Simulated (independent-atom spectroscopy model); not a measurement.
# Sm₂CuAs₃O: X-ray fluorescence

Material: Sm₂CuAs₃O, density 7.229 g/cm³ (from a DFT-relaxed cell). Calculated with the Sherman equation for a thick sample under monochromatic light: primary fluorescence only, ideal detector. Only a fixed set of main lines is modelled (Kα, Kβ; from Sc Lℓ, Lη, Lα, Lβ1-4,6,15, Lγ1-3; from Gd Mα and Mβ, which are rough), and Siegbahn partners within 80 eV are merged at their weighted mean. Lines under 1 keV or 0.3 % are left out.

Conditions: 8.048 keV photons, incidence 30°, take-off 60° from the surface.

```tsv
energy (keV)	assignment	relative intensity	depth (μm)
4.993	Sm Lℓ	3.6	1.7
5.589	Sm Lη	1.4	1.9
5.633	Sm Lα1,2	100.0	1.9
6.196	Sm Lβ4	6.0	2.0
6.206	Sm Lβ1	59.8	2.0
6.317	Sm Lβ3	8.9	2.0
6.370	Sm Lβ6	1.0	2.1
6.587	Sm Lβ2,15	18.7	2.1
7.183	Sm Lγ1	9.3	1.8
7.482	Sm Lγ2,3	3.0	1.7
```

The depth is the 1/e sampling depth of each line in this geometry.

No peak is listed for Cu, As, O: its lines are not excited, lie outside the range or fall under the cut.
